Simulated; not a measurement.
Here is the system:

Te2Pd:
```yaml
crystal:
  lattice:
    - [1.95407, 1.12818, 5.67037]
    - [-1.95407, 1.12818, 5.67037]
    - [0.00000, -2.25637, 5.67037]
  atoms:
    - { symbol: Pd, position: [0.00000, 0.00000, 0.00000] }
    - { symbol: Te, position: [0.24695, 0.24695, 0.24695] }
    - { symbol: Te, position: [0.75305, 0.75305, 0.75305] }
```

This is the PBE+D3(BJ)-relaxed structure.

Problem. All from plane-wave PAW PBE+D3(BJ), unless another level is named. Estimate the electronic character.

Solution. metallic (no gap).

Problem. What about the density of states at the Fermi level?

Solution. 0.53 states/eV per atom (mean over ±0.08 eV).

Problem. Predict the formation energy from the elements (no fitted shifts).

Solution. -0.25 eV/atom.

Problem. What about the gap with spin–orbit coupling?

Solution. none (metallic).

Space group R-3m. The cell is a constructed one: a structure type filled with these elements; neither database checked (COD, Materials Project) lists it. COD files the formula under space group No. 164. Its standing as an ambient phase is unchecked. Symmetry was held in the PBE+D3(BJ) relaxation; its stability against distortions is not shown here. No spin polarisation was allowed. The references are the lowest solids computed at this level, not always the standard phases. Spin–orbit coupling is left out wherever it is not named.

Potentials: the later of the program's two PAW sets.
